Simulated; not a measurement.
A starting guess for W:

```
CELL_PARAMETERS angstrom
     -1.57750     1.57750     1.57750
      1.57750    -1.57750     1.57750
      1.57750     1.57750    -1.57750
ATOMIC_POSITIONS crystal
  W  0.00000 0.00000 0.00000
```

Question: What pressure does DFT-LDA with PAW potentials find here?

Answer: -5.8 GPa.

Question: Cell and atoms are relaxed under the start's symmetry. What changes?

Answer: The volume shrinks by 1.8 % and the energy changes by -5 meV/atom; space group Im-3m. Structure at the end of this first relaxation, on a 15×15×15 k-mesh:
```
CELL_PARAMETERS angstrom
     -1.56798     1.56798     1.56798
      1.56798    -1.56798     1.56798
      1.56798     1.56798    -1.56798
ATOMIC_POSITIONS crystal
  W  0.00000 0.00000 0.00000
```

Symmetry was held in the LDA relaxation. No spin polarisation was allowed. Spin–orbit coupling is left out wherever it is not named.

Potentials: the later of the program's two PAW sets.
